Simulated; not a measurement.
PrSi$_{2}$Pt$_{2}$:
```
CELL_PARAMETERS angstrom
     -2.12741     2.12741     4.93588
      2.12741    -2.12741     4.93588
      2.12741     2.12741    -4.93588
ATOMIC_POSITIONS crystal
  Si 0.37739 0.37739 0.00000
  Si 0.62261 0.62261 0.00000
  Pr 0.00000 0.00000 0.00000
  Pt 0.75000 0.25000 0.50000
  Pt 0.25000 0.75000 0.50000
```
Starting moments (μB, in the order of the atoms Si Si Pr Pt Pt): 0.0 0.0 2.3 0.0 0.0.

Relaxed with r²SCAN. Special points in fractions of this cell's reciprocal vectors: Γ (0.000, 0.000, 0.000); X (0.000, 0.000, 0.500); P (0.250, 0.250, 0.250); N (0.000, 0.500, 0.000); M (0.500, 0.500, -0.500); S (0.296, 0.704, -0.296); S0 (-0.296, 0.296, 0.296); R (-0.093, 0.093, 0.500); G (0.500, 0.500, -0.093).

Q: List the band energies nearest the Fermi level at these points for r²SCAN in a plane-wave PAW code.

A: In eV from the Fermi level; about four levels below and three above (degenerate sets whole), none deeper than 8.9 eV; points with the same levels are listed once.

```csv
k,below,above
Γ ↑,-1.12 -0.80 -0.80 -0.60,0.17 1.07 1.07
X ↑,-0.66 -0.63 -0.59 -0.56,0.24 1.04 1.07
P ↑,-0.62 -0.62 -0.59 -0.59,0.24 1.06 1.06
N ↑,-1.88 -0.62 -0.57 -0.47,0.17 0.99 1.16
M ↑,-1.12 -0.58 -0.58 -0.02,0.24 0.77 1.33 1.33
S ↑,-1.12 -0.60 -0.29 -0.28,0.27 0.94 1.03
R ↑,-0.64 -0.62 -0.55 -0.27,0.29 1.05 1.07
Γ ↓,-1.67 -1.67 -1.10 -0.43,1.28 1.28 1.88
X ↓,-1.49 -1.48 -0.61 -0.54,2.05 2.14 2.17
P ↓,-1.52 -1.52 -0.57 -0.57,2.06 2.16 2.16
N ↓,-3.82 -3.19 -1.77 -0.26,1.33 1.98 2.11
M ↓,-2.53 -1.15 -1.15 -1.10,0.38 0.84 2.13
S ↓,-3.56 -3.56 -0.38 -0.16,0.37 2.01 2.03
R ↓,-1.41 -0.94 -0.60 -0.24,2.10 2.14 2.17
```

Space group I4/mmm. The workflow started from an entry of the Crystallography Open Database (COD). Whether it is the stable phase at ambient conditions was not checked. Symmetry was held in the r²SCAN relaxation; its stability against distortions is not shown here. Spin order of the final state: ferromagnetic, the only order run, not a proven ground state. The 4f shell is in the valence, and the state reached may lie above the lowest one. Other orbital occupations within this spin state were not tried. No Hubbard U is applied. Spin–orbit coupling is left out wherever it is not named.

Potentials: the later of the program's two PAW sets.
